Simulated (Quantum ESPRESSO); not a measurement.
**Quadrupole interaction in NaBH4 (changed cell)**

```
CELL_PARAMETERS angstrom
      0.00000     3.04932     3.00403
      3.00403     0.00000     3.00403
      3.00403     3.04932     0.00000
ATOMIC_POSITIONS crystal
  Na 0.00000 0.00000 0.00000
  B  0.50000 0.50000 0.50000
  H  0.61598 0.14947 0.61598
  H  0.61598 0.61857 0.61598
  H  0.14947 0.61598 0.61857
  H  0.61857 0.61598 0.14947
```
The cell was made here from a computed Materials Project entry: strained by +1 % along the cube axis and by -0.5 % across it, atoms relaxed (PBE without dispersion, pw.x of a modified build of Quantum ESPRESSO, symmetry kept). The parent is NaBH4 in F-43m; whether this form has been observed was not checked. Stability against distortions was not tested.

Convention: |Vzz| is the largest principal value, η_Q = (Vxx − Vyy)/Vzz, |C_Q| = |eQVzz/h|. Cores are frozen. Against all-electron runs on small test molecules, this scheme's |Vzz| missed by −3 to +1 % on H.

Quadrupole moments taken as inputs (sizes, barn, from the tables of PySCF and pymatgen): ²³Na 0.104, ¹¹B 0.0406, ²H 0.00286.

### Question
What do the calculations give at each independent site (field gradients by the PAW reconstruction of the field gradient on a scalar-relativistic PBE ground state (Quantum ESPRESSO, JTH datasets), 30 Ha, k-mesh 7×7×7 through Γ)?

### Answer
```csv
site,site symmetry,Vzz (10²¹ V/m²),η_Q,∣C_Q∣ (MHz)
Na (atom 1),-4m2,under 0.2,–,under 0.49 (²³Na)
B (atom 2),-4m2,under 0.2,–,under 0.19 (¹¹B)
"H (atoms 3, 4, 5, 6)",m,1.74,0.01,0.12 (²H)
```
